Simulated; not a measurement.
**Phonons of Th2TeN2 in the La2O2Te-type structure**

Method: PBEsol, scalar-relativistic; no spin polarisation; PAW, 420 eV, Gaussian smearing of 0.05 eV; PAW files: the program's generated set soft_2.

```yaml
crystal:
  lattice:
    - [-2.02962, 2.02962, 6.45537]
    - [2.02962, -2.02962, 6.45537]
    - [2.02962, 2.02962, -6.45537]
  atoms:
    - { symbol: Th, position: [0.33818, 0.33818, 0.00000] }
    - { symbol: Th, position: [0.66182, 0.66182, 0.00000] }
    - { symbol: N, position: [0.75000, 0.25000, 0.50000] }
    - { symbol: N, position: [0.25000, 0.75000, 0.50000] }
    - { symbol: Te, position: [0.00000, 0.00000, 0.00000] }
```

The start was a prototype's sites filled with these elements; the Crystallography Open Database holds the compound in this structure.

Force constants come from finite displacements in a 2×2×2 supercell (the unit cell's 8×8×8 k-mesh, folded to it); the long-range dipole term is included. Points in reciprocal vectors of this cell: Γ = (0.000, 0.000, 0.000), X = (0.000, 0.000, 0.500), P = (0.250, 0.250, 0.250), N = (0.000, 0.500, 0.000), M = (0.500, 0.500, -0.500), S = (0.275, 0.725, -0.275), S0 = (-0.275, 0.275, 0.275), R = (-0.049, 0.049, 0.500), G = (0.500, 0.500, -0.049).

Q: Is the structure dynamically stable along this path, and where does the spectrum end?

A: Yes: no branch is imaginary beyond numerical noise. The highest frequency is 653 cm⁻¹, at X. Points that don't fit the supercell are interpolated. At Γ the polar modes depend on the direction of approach; the table gives the limit along the path's first leg.

Frequencies at the named points (cm⁻¹, imaginary ones negative):
| point | ω (cm⁻¹) |
| --- | --- |
| Γ | 0 0 0 68 89 94 116 116 182 370 376 507 537 540 540 |
| X | 87 91 92 100 103 122 134 190 192 348 350 370 371 646 653 |
| P | 87 92 92 102 102 122 134 191 191 349 349 367 374 648 652 |
| N | 57 78 83 88 95 96 99 169 178 394 403 465 466 579 591 |
| M | 27 27 63 63 68 97 116 116 177 370 380 380 540 540 603 |
| S | 58 78 78 89 90 100 100 169 178 387 414 452 479 578 588 |
| S0 | 58 78 78 89 90 100 100 169 178 387 414 452 479 578 588 |
| R | 87 91 91 98 102 122 135 189 191 344 353 377 377 644 651 |
| G | 87 91 91 98 102 122 135 189 191 344 353 377 377 644 651 |

Q: What does the harmonic approximation give for the vibrational free energy, entropy and heat capacity?

A: Zero-point energy 47.0 meV/atom.
| T (K) | F_vib (meV/atom) | S (J/K per mole of atoms) | C_V (J/K per mole of atoms) |
| --- | --- | --- | --- |
| 100 | 42.1 | 11.6 | 13.0 |
| 200 | 24.1 | 22.5 | 18.4 |
| 300 | -3.6 | 30.5 | 21.2 |
| 400 | -38.6 | 36.8 | 22.6 |
| 500 | -79.5 | 42.0 | 23.4 |
| 600 | -125.3 | 46.3 | 23.8 |
| 700 | -175.2 | 50.0 | 24.1 |
| 800 | -228.7 | 53.2 | 24.3 |
| 900 | -285.4 | 56.1 | 24.4 |
| 1000 | -344.8 | 58.6 | 24.5 |

The highest mode, 653 cm⁻¹, is worth 940 K. At 300 K the heat capacity has reached 85 % of the classical limit 3R = 24.9 J/K per mole of atoms, since the stiffer modes are still partly frozen out.

Run time: 4.3 min on 4 threads of AMD EPYC 9R45 96-Core Processor (Zen 5), with other jobs on the host, peak memory 7.3 GiB.

 Scalar-relativistic only: spin–orbit splittings of the heavy atoms' levels are missing.
